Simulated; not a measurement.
All cells below were computed with r2SCAN (plane-wave PAW, no spin polarisation, atoms fixed as given).

**Question.** Which of them gave these results: no gap, pressure -7.9 GPa, largest force 0.00 eV/Å, largest positive Bader charge +0.00 e?
A.
Mo3Os (500 eV, 7×7×7 mesh on the cell that ran, as a rule the primitive one, fermi-dirac 0.1108 eV)
Space group Pm-3n (No. 223). a = 5.013 Å, b = 5.013 Å, c = 5.013 Å, α = 90.00°, β = 90.00°, γ = 90.00°
```
atom  site  symmetry       x       y       z
  Mo    6c     -4m.2  0.2500  0.0000  0.5000
  Os    2a      m-3.  0.0000  0.0000  0.0000
```
B.
YPt2 (500 eV, 8×8×8 mesh on the cell that ran, as a rule the primitive one, fermi-dirac 0.1 eV)
```cif
data_structure
_symmetry_space_group_name_H-M 'Fd-3m:1'
_symmetry_Int_Tables_number 227
_cell_length_a 7.6311
_cell_length_b 7.6311
_cell_length_c 7.6311
_cell_angle_alpha 90.000
_cell_angle_beta 90.000
_cell_angle_gamma 90.000
_cell_volume 444.39
loop_
_atom_site_label
_atom_site_type_symbol
_atom_site_symmetry_multiplicity
_atom_site_Wyckoff_symbol
_atom_site_fract_x
_atom_site_fract_y
_atom_site_fract_z
_atom_site_occupancy
Pt1 Pt 16 c 0.12500 0.12500 0.12500 1
Y1 Y 8 b 0.00000 0.00000 0.50000 1
```
C.
Bi (500 eV, 9×9×7 mesh on the cell that ran, as a rule the primitive one, fermi-dirac 0.1 eV)
Space group P6_3/mmc (No. 194). a = 4.597 Å, b = 4.597 Å, c = 5.269 Å, α = 90.00°, β = 90.00°, γ = 120.00°
| atom | site | symmetry | x | y | z |
| --- | --- | --- | --- | --- | --- |
| Bi | 2c | -6m2 | 0.3333 | 0.6667 | 0.2500 |

**Answer.** C. The others gave Mo3Os: no gap, -7.4 GPa; YPt2: no gap, 1.2 GPa.

Origins: Mo3Os, a known structure type with other elements, at an estimated volume; YPt2, a database entry at a rescaled volume; Bi, a database entry at a rescaled volume.

Run times: 3 timed runs behind this (inputs of 2 to 8 atoms) took 25 s to 2.1 min of wall time each, on one thread (processor not recorded). Launch command of the longest: `dft run input.yaml --threads 1 --pin off --max-ram 2560MiB --backend cpu --events-out ev --progress --plain --runs-dir out`. The program was a development build.
